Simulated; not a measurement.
Task: Each is relaxed and computed with LDA (plane waves, PAW). Which is the only one with a gap?
(A) Si2W, Cmcm (Si on 4c, Si on 4c, W on 4c)
(B) AlP, P6_3/mmc (Al on 2c, P on 2d)
(C) WSe2, P6_3/mmc (W on 2c, Se on 4f)
(D) WC, P-6m2 (W on 1a, C on 1f)

Result: C, WSe2, P6_3/mmc (W on 2c, Se on 4f). WSe2: gap 0.86 eV (indirect); Si2W: metal; AlP: metal; WC: metal. Constructed cells (a structure type filled with these elements, in neither database checked): Si2W, Cmcm (Si on 4c, Si on 4c, W on 4c); AlP, P6_3/mmc (Al on 2c, P on 2d). Not the usual ambient phase: Si2W, Cmcm (Si on 4c, Si on 4c, W on 4c); AlP, P6_3/mmc (Al on 2c, P on 2d). Weakly bound layers, chains or molecules computed without a dispersion correction, so cells and soft constants are ill determined: WSe2, P6_3/mmc (W on 2c, Se on 4f). Unstable at this level: AlP, P6_3/mmc (Al on 2c, P on 2d). All cells were relaxed under the symmetry of their starts (and spin orders); stability against distortions was not tested throughout. Rows with no word on spin ran without spin polarisation. Spin–orbit coupling is left out wherever it is not named.

Potentials: the later of the program's two PAW sets.
